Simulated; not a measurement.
An input for a plane-wave PAW code:

```yaml
crystal:
  lattice:
    - [1.8511730168, 1.0687752395, 6.7204644543]
    - [-1.8511730168, 1.0687752395, 6.7204644543]
    - [0.0, -2.137550479, 6.7204644543]
  atoms:
    - { symbol: Na, position: [0.5, 0.5, 0.5] }
    - { symbol: Ac, position: [0.0, 0.0, 0.0] }
    - { symbol: O, position: [0.2667, 0.2667, 0.2667] }
    - { symbol: O, position: [0.7333, 0.7333, 0.7333] }
basis:
  ecutwfc: 600
  ecutrho_ratio: 5
kpoints:
  mp_grid: { grid: [6, 6, 6] }
hamiltonian:
  xc: pbe
scf:
  occupations: { method: gaussian, width: 0.05 }
output:
  forces: true
  stress: true
  eigenvalues: true
```

This is a trial structure made by placing the elements on a prototype's sites, so it needn't be the stable form.

**Question.** Before reading the output: what should come out?

**Answer.** Pressure 0.2 GPa, gap on the mesh 2.18 eV, largest force component 0.232 eV/Å (PBE, scalar-relativistic).

The output:

```
Pseudopotentials: kind: paw
Pseudopotential: Na, paw, valence charge 9, recommended cutoff 420 eV (normal), Na.paw
Pseudopotential: Ac, paw, valence charge 21, recommended cutoff 590 eV (normal), Ac.paw
Pseudopotential: O, paw, valence charge 6, recommended cutoff 420 eV (normal), O.paw
Crystal: 4 atoms, lattice volume = 79.778 Å³
Basis set: ecut = 600 eV, 2649 PW (Γ), FFT grids on a1−a3, a2−a3, a3, exchange–correlation on 72×72×128 points (8 copies of the dense FFT grid, shifted against one another)
Bands: 26, of which v1, the nominal top of the filled ones, is band 21 counted from 1 (20 counted from 0)
Symmetry: 12 space group operations
Space group: R-3m (ITA 166), of the structure as read, at distance tolerance 4.3e-5 Å
k-points: 32 of 216
Initial density: superposition of atomic densities (chi_scale 0.1, normalization cell, long waves kept (reshape's long-wave potential 0.01 eV rms))
Initial wavefunctions: pseudopotential atomic-orbital guess
Functional: x = pbe(κ = 0.804, μ = 0.21951), c = pbe(β = 0.06672)
```

SCF trace (energy estimate counted from the last row):
| iteration | ΔE (eV) | density residual (eV) |
| --- | --- | --- |
| 1 | -2.700 | 1.17e1 |
| 2 | -0.193 | 9.66e-1 |
| 3 | -0.019 | 2.74e-1 |
| 4 | 0.007 | 8.91e-3 |
| 5 | 8.1e-04 | 9.69e-4 |
| 6 | 2.2e-04 | 9.43e-5 |
| 7 | 5.0e-06 | 6.71e-6 |
| 8 | 0.000 | 6.55e-7 |
| 9 | 0.000 | 1.29e-8 |

```
SCF 1 converged in 9 iterations: F = -18660.523771 eV  dr2 = 1.29e-8
SCF converged after 9 iterations
Free energy (F): -18660.523771 eV
E sigma→0 (E₀):  -18660.523771 eV
Fermi energy:    8.374261 eV
--- Forces (eV/Å), atoms counted from 1 ---
  atom   1  Na     0.00000000     0.00000000     0.00000000
  atom   2  Ac     0.00000000     0.00000000     0.00000000
  atom   3  O      0.00000000     0.00000000    -0.23155544
  atom   4  O      0.00000000     0.00000000     0.23155544
--- Stress (GPa, compression-positive) ---
        4.631251       0.000000       0.000000
        0.000000       4.631251       0.000000
        0.000000       0.000000      -8.604360
  P = ⅓ Tr σ = 0.2194 GPa (2.194 kbar)
--- Band table (eV; the first three rows and the last of 32) ---
  k-point 0: bands = ["-63.6845", "-63.6826", "-63.6826", "-63.6701", "-63.6701", "-44.0049", "-24.8524", "-15.9186", "-15.9186", "-15.8851", "-9.0141", "-8.1289", "-3.9370", "-3.9370", "-3.3257", "4.6784", "5.5658", "5.5658", "6.0961", "6.7015", "6.7015", "9.4647", "13.4366", "13.5867", "13.7695"]
  k-point 1: bands = ["-63.6843", "-63.6826", "-63.6824", "-63.6702", "-63.6700", "-44.0046", "-24.8038", "-15.9257", "-15.9203", "-15.8837", "-8.8818", "-8.4185", "-4.0883", "-4.0573", "-3.5580", "5.0271", "5.6179", "5.6975", "6.1058", "6.5355", "6.7385", "10.2968", "12.3312", "13.4240", "13.9856"]
  k-point 2: bands = ["-63.6841", "-63.6826", "-63.6821", "-63.6703", "-63.6698", "-44.0040", "-24.7041", "-15.9397", "-15.9236", "-15.8809", "-9.0723", "-8.4544", "-4.6146", "-4.3695", "-3.6903", "5.1623", "5.4425", "5.7740", "6.4142", "6.9585", "6.9634", "11.3690", "11.7809", "13.4637", "14.5602"]
  k-point 31: bands = ["-63.6845", "-63.6826", "-63.6826", "-63.6701", "-63.6701", "-44.0049", "-24.8524", "-15.9186", "-15.9186", "-15.8846", "-9.0325", "-8.1092", "-3.9371", "-3.9371", "-3.3257", "5.0923", "5.4539", "5.5772", "5.5772", "6.6868", "6.6868", "10.7194", "11.6449", "13.3612", "13.5859"]
```

Absolute energies hang on the potentials; compare differences alone.

Kohn–Sham gaps of semilocal functionals lie under measured ones, often by a third or more. Spin–orbit coupling, which matters for such heavy elements, is left out.

Timing: of two timed runs behind this (PBE single point; inputs of 4 atoms), the shorter took 2.6 s of wall time and the longer 19 s, on 2 threads (processor not recorded). The program was a development build.
